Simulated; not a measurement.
Data:

HfMnF6:
```
HfMnF6
1.0
    0.00000     4.10425     4.10425
    4.10425     0.00000     4.10425
    4.10425     4.10425     0.00000
Hf Mn F
1 1 6
Direct
  0.50000   0.50000   0.50000
  0.00000   0.00000   0.00000
  0.74380   0.25620   0.25620
  0.25620   0.74380   0.74380
  0.25620   0.74380   0.25620
  0.74380   0.25620   0.74380
  0.25620   0.25620   0.74380
  0.74380   0.74380   0.25620
```
The run is spin-polarised.

This is the r²SCAN-relaxed structure.

Problem. All from the unnamed program at the r²SCAN level (PAW), unless another level is named. Give the Bader charges in the ferromagnetic state.

Solution. Hf +2.93, Mn +1.69, F -0.77 e.

Space group Fm-3m. The first step of the workflow began from a Materials Project structure, measured or hypothetical; the Crystallography Open Database copy checked does not list it. Its standing as an ambient phase is unchecked. Symmetry was held in the r²SCAN relaxation; its stability against distortions is not shown here. The final state is ferromagnetic, chosen from 3 collinear starts compared on coarse meshes (the two antiferromagnetic starts came out marginally lower, a near tie that went to the first start), not a proven ground state. Other orbital occupations within this spin state were not tried. No Hubbard U is applied. Scalar-relativistic: spin–orbit coupling is off unless named, which matters more the heavier the elements.

Potentials: the later of the program's two PAW sets.
